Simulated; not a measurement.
**How far is this CdHg5Te6 from the hull?**

These are results of DFT PBE, scalar-relativistic, plane waves, PAW, not measurements. All cells share a 420 eV cutoff and Γ-centred k meshes spaced at most about 0.3 Å⁻¹ (about 0.25 or finer for metals, 2π included). No spin polarisation.

Energies over the elements count from the elements' standard structures at the same level, with no fitted energy shifts. The references include crystalline Hg.

All energies are static (0 K, no zero-point motion). Spin–orbit coupling, which can matter for Hg and Te, is left out. The reference form of Te is held partly by dispersion forces, which this level lacks.

The competitors are the elements and 9 reference phases of this chemical system (from databases or known types, among them Cd2Hg, Cd3Hg, CdHg, CdHg2, CdHg3, CdHgTe2, CdTe, HgTe), relaxed at the same level; other known phases may be missing.

The candidate was reached from: Cd and Hg ordered on rock salt sites.

Space group P-3m1 (No. 164). a = 4.342 Å, b = 4.342 Å, c = 21.280 Å, α = 90.00°, β = 90.00°, γ = 120.00°
```csv
atom,site,symmetry,x,y,z
Cd,1a,-3m.,0.0000,0.0000,0.0000
Hg,2d,3m.,0.6667,0.3333,0.6671
Hg,1b,-3m.,0.0000,0.0000,0.5000
Hg,2d,3m.,0.6667,0.3333,0.1671
Te,2d,3m.,0.3333,0.6667,0.5832
Te,2c,3m.,0.0000,0.0000,0.2502
Te,2d,3m.,0.3333,0.6667,0.0813
```

Question: Where does it stand against these competitors?

Answer: Not stable. Its formation energy is -0.062 eV/atom. The lowest competing mixture at this composition is this:

```
phase      space group             source  share of atoms  ΔE_f (eV/atom)
 CdTe  F-43m (No. 216)                COD          0.1667          -0.464
 HgTe  F-43m (No. 216)  Materials Project          0.8333          -0.175
```

The mixture lies at -0.223 eV/atom, and the candidate lies 161 meV/atom above it. The candidate matches no cell in the subsets of the Crystallography Open Database and the Materials Project at hand. It is metastable at best. Whether it is a true minimum wasn't tested by phonons.
